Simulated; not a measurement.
An input:

Input:
```yaml
crystal:
  lattice:
    - [-2.089, 2.089, 6.6653]
    - [2.089, -2.089, 6.6653]
    - [2.089, 2.089, -6.6653]
  atoms:
    - { symbol: La, position: [0.36347, 0.36347, 0.0], spin: 0.0 }
    - { symbol: La, position: [0.63653, 0.63653, 0.0], spin: 0.0 }
    - { symbol: W, position: [0.0, 0.0, 0.0], spin: 2.0 }
    - { symbol: N, position: [0.17899, 0.17899, 0.0], spin: 0.0 }
    - { symbol: N, position: [0.82101, 0.82101, 0.0], spin: 0.0 }
    - { symbol: N, position: [0.0, 0.5, 0.5], spin: 0.0 }
    - { symbol: N, position: [0.5, 0.0, 0.5], spin: 0.0 }
kpoints:
  mp_grid: { grid: [8, 8, 8] }
basis: { xc_grid: 2 }
hamiltonian:
  xc: pbe
  pseudopotentials: { kind: paw }
magnetization: { spin_polarized: true }
scf:
  occupations: { method: gaussian, width: 0.05 }
relax:
  f_tol: 0.02
  max_steps: 150
  cell: {}
output: { eigenvalues: true, populations: true }
```

Question: How many symmetry operations and irreducible k-points will the run report?

Answer: 16 operations, 59 of 512 k-points.

Question: With a cutoff of 420 eV, how many plane waves at Γ?

Answer: 2243.

It took roughly 7 core-minutes on shared server cores.

Space group I4/mmm. The start of the workflow was typed in or built on a structure type; neither database checked (COD, Materials Project) lists it. Its standing as an ambient phase is unchecked. The cell was relaxed with PBE under the symmetry of its start; whether a distortion lowers the energy is not shown. The workflow began spin-polarised and lost its moments. The cell computed holds one magnetic atom, so no antiferromagnetic order was within reach. Scalar-relativistic: spin–orbit coupling is off unless named, which matters more the heavier the elements.

Potentials: the later of the program's two PAW sets.

The program is a plane-wave DFT code.
